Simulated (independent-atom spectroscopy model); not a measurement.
**X-ray reflectivity of BaTiO₃ / In / IrO₂ / Si**

Simulated: specular X-ray reflectivity by Parratt recursion with Névot-Croce roughness and Henke factors; no beam divergence or background; θ is the grazing angle of incidence, not 2θ. Photon energy 17479.3 eV; layers from the top.

| layer | density (g/cm³) | thickness (nm) | roughness of its top (nm) |
| --- | --- | --- | --- |
| BaTiO₃ | 5.4 | 5.39 | 0.51 |
| In | 6.78 | 6.4 | 0.47 |
| IrO₂ | 11.01 | 26.9 | 0.28 |
| Si | 2.33 | substrate | 0.43 |

(θ (°), log₁₀ R): (0.060, -0.01), (0.070, -0.01), (0.080, -0.02), (0.090, -0.02), (0.100, -0.02), (0.110, -0.03), (0.120, -0.03), (0.130, -0.04), (0.140, -0.05), (0.150, -0.06), (0.160, -0.09), (0.170, -0.15), (0.180, -0.28), (0.190, -0.56), (0.200, -0.79), (0.210, -1.05), (0.220, -1.09), (0.230, -0.98), (0.240, -1.33), (0.250, -1.92), (0.260, -1.56), (0.270, -1.59), (0.280, -2.12), (0.290, -2.95), (0.300, -2.58), (0.310, -3.01), (0.320, -2.89), (0.330, -2.11), (0.340, -1.91), (0.350, -2.07), (0.360, -2.63), (0.370, -2.61), (0.380, -2.12), (0.390, -2.01), (0.400, -2.19), (0.410, -2.76), (0.420, -3.64), (0.430, -2.84), (0.440, -2.66), (0.450, -2.86), (0.460, -3.36), (0.470, -3.28), (0.480, -3.03), (0.490, -3.17), (0.500, -4.04), (0.510, -3.80), (0.520, -3.00), (0.530, -2.78), (0.540, -2.86), (0.550, -3.26), (0.560, -4.36), (0.570, -3.70), (0.580, -3.25), (0.590, -3.21), (0.600, -3.44), (0.610, -3.82), (0.620, -3.93), (0.630, -3.92), (0.640, -4.30), (0.650, -4.86)

The reflectivity stays below one half from 0.19° on. Away from its ends the grid shows 9 minima deeper than 0.02 in log₁₀ R, and log₁₀ R is -4.9 at 0.65°.
